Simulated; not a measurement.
V₂GeC:
```
V2GeC
1.0
    3.00204     0.00000     0.00000
   -1.50102     2.59984     0.00000
    0.00000     0.00000    12.02460
V Ge C
4 2 2
Direct
  0.66667   0.33333   0.58869
  0.33333   0.66667   0.41131
  0.33333   0.66667   0.08869
  0.66667   0.33333   0.91131
  0.66667   0.33333   0.25000
  0.33333   0.66667   0.75000
  0.00000   0.00000   0.50000
  0.00000   0.00000   0.00000
```

Relaxed with r²SCAN.

Problem. Map the electron localisation function on the plane through (0.667, 0.333, 0.589) spanned by u = [0, 0, 1] and v = [1, -1, 0] in lattice vectors, from DFT-r²SCAN with PAW potentials.

Solution. x is the fraction of u, y of v (the angle between them is 90°; rows are the nearest grid lines); atoms in the plane: V at (0.00, 0.00), V at (0.82, 0.67), V at (0.50, 0.67), V at (0.32, 0.00), Ge at (0.66, 0.00), Ge at (0.16, 0.67), C at (0.91, 0.33), C at (0.41, 0.33).
```
|%@#..=++-..%@%@#..:-+%#=   .+#%+--:..#@%|
|@@#..=++=..%@@@*..::+##+.  .+##=-::..#@@|
|@@*.:+**+:.*@@@=.:::-*#+:  -+#*-.:::.+@@|
|%#-.=*++*=.-#%*:.-:..=#*=::=*#-. .:-.-#%|
|..:**+==+**:...:-:.==::**++**::=+-.:-...|
|.:+#*-..=*#=...::.-%%=.=****-.=%@#-.-:..|
|:=##+:  :+##-:::..*@@*.:+++=:.#@@@+.::::|
|-+%#+   .+##+--:..#@@#..=++-..%@%@*..:--|
|-+%#=   .+##+--:..#@@#..=++-..%@%@#..:--|
|-+##+.  .+##=---..*@@#..=++=..#@@@*.:---|
|-=##+-..-+%*=--=-.=%@+.:=++=:.+@@%-.-=--|
|--*#*=--=*#+--=**-:=+:.-=++=-.:**=:=**=-|
|+-=++===+++=-+%@@@%=..:------:...=%@@@%+|
|*--==----=---*@@%%@%:::-::::-:::=%@%%@@*|
|#=--::::::--=#@%-=@@-::::..::::=#@%-=@@#|
|#=-::....::-=%@#  %@=-::....::-=%@#  %@#|
|#=-::....::-=%@#..%@=-::....::-=%@#..%@#|
|*-::::::::::-*@@++@@=---::::---=#@@++@@*|
|-.::------:..-#@@@@%--===--===--*@@@@@#-|
|...:-====-:...-#@@@#-=**===+*+=-=#@@@#-.|
|##-.-=++=:.-##*:-++==*#*=::=*#*--=++::*#|
|@@*.:=++=:.*@@@=.---=##+:  :+%#=--=:.+@@|
|@@#..=++=..%@@@*..--+##+.  .+##=--:..#@@|
|%@#..=++-..%@%@#..:-+%#=   .+#%+--:..#@%|
```
Scale: ten equal steps from 0.011 (start of ' ') to 0.780 (end of '@'), in the order ' .:-=+*#%@'; x runs from 0.000 to 1.00, y from 0.000 (bottom) to 1.00 (top).

The density is the valence pseudo-density with augmentation charge, so density and ELF within about 1 Å of a nucleus are not all-electron values.

Space group P6_3/mmc. The workflow started from a Materials Project entry (that database holds measured and hypothetical structures alike); the Crystallography Open Database copy checked does not list it. Its standing as an ambient phase is unchecked. The r²SCAN relaxation kept the symmetry of its start; of distortions, only those at the zone centre were tested. No spin polarisation was allowed.

Potentials: the later of the program's two PAW sets.
